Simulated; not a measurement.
TaGeO (P4/nmm) was relaxed and computed twice (plane waves, PAW), once with PBE and once with PBEsol.

```json
[
 {"": "cell", "run 1": "a = 3.4341 Å, b = 3.4341 Å, c = 6.9447 Å, α = 90.00°, β = 90.00°, γ = 90.00°", "run 2": "a = b = 3.3777 Å, c = 6.8900 Å, α = β = γ = 90.00°"},
 {"": "ΔH_f (eV/atom)", "run 1": "-0.66", "run 2": "-0.74"},
 {"": "B₀ by P(V) fit (GPa)", "run 1": "149", "run 2": "169"}
]
```

### Question
Which run used which functional?

### Answer
Run 1 is PBE, run 2 is PBEsol.

Typed or built starts, not in the databases checked: TaGeO, P4/nmm (Ta on 2c, Ge on 2a, O on 2c). Unstable at this level: TaGeO, P4/nmm (Ta on 2c, Ge on 2a, O on 2c) with PBEsol. All cells were relaxed under the symmetry of their starts (and spin orders); stability against distortions was not tested throughout. Named crystals with no word on spin ran without spin polarisation. Spin–orbit coupling is left out wherever it is not named.

Potentials: the earlier of the program's two PAW sets. The files were generated under PBE; for other functionals the program regenerates the frozen cores, and for LDA and PBEsol the local potential too.

The program is a plane-wave DFT code.

Formation energies count from the lowest solids of the elements computed at the same level, not from gases.
